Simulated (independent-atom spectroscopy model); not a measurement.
Calculated from tabulated bound coherent scattering lengths (real part) and cross sections, with absorption scaled as 1/v; nuclear scattering only. For elements without stable isotopes the table gives one long-lived isotope.

Question: Work out the neutron scattering length density of Tc (density 11.085 g/cm³).

Answer: With a formula mass of 99.00 g/mol there are N = 0.06743 formula units per Å³; 1 fm = 10⁻⁵ Å.

| element | atoms | b (fm) | atoms × b |
| --- | --- | --- | --- |
| Tc | 1 | 6.800 | 6.80 |

The sum is 6.80 fm, so ρ = NΣb = 4.59 × 10⁻⁶ Å⁻², and total reflection ends at q = 4√(πρ) = 0.0152 Å⁻¹.
